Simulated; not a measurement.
In plane-wave PAW r²SCAN, HfS in the hexagonal phase (P-6m2; Hf on 1a, S on 1f) relaxes to a = 3.393 Å, c = 3.434 Å. Hf has 6 nearest neighbours from 2.61 Å (trigonal prismatic); S has 6 nearest neighbours from 2.61 Å (trigonal prismatic). Its formation energy from the elements is -1689 meV/atom, with no fitted shifts.

Electronic character: metallic (no gap).

The first step of the workflow began from a Materials Project structure, measured or hypothetical; the Crystallography Open Database copy checked does not list it. Whether it is the stable phase at ambient conditions was not checked. Symmetry was held in the r²SCAN relaxation; its stability against distortions is not shown here. The run is not spin-polarised. A small band overlap can be real or an error of a semilocal functional. The references are the lowest solids computed at this level, not always the standard phases. Spin–orbit coupling is left out wherever it is not named.

Potentials: the later of the program's two PAW sets.
